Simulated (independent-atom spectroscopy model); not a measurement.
# ScCo: ion backscattering

Material: ScCo, density 5.546 g/cm³ (from a cell in the Crystallography Open Database). Simulated ion backscattering from a thin film (Rutherford cross sections with L'Ecuyer screening, mean atomic weights, no energy loss or resonances); ideal resolution, and atoms about as light as the ion give no peak.

Conditions: 0.2 MeV ¹H ions, scattering angle 165°.

```tsv
energy (keV)	assignment	relative intensity	kinematic factor	cross section (b/sr)
183.1	Sc	60.8	0.9157	14.6
187.0	Co	100.0	0.9350	23.9
```

**Question.** How do the shares of the listed intensity compare with the atomic fractions?

**Answer.** Co: 62.2 % of the intensity, 50.0 % of the atoms; Sc: 37.8 % of the intensity, 50.0 % of the atoms. The Rutherford cross section grows roughly as Z².
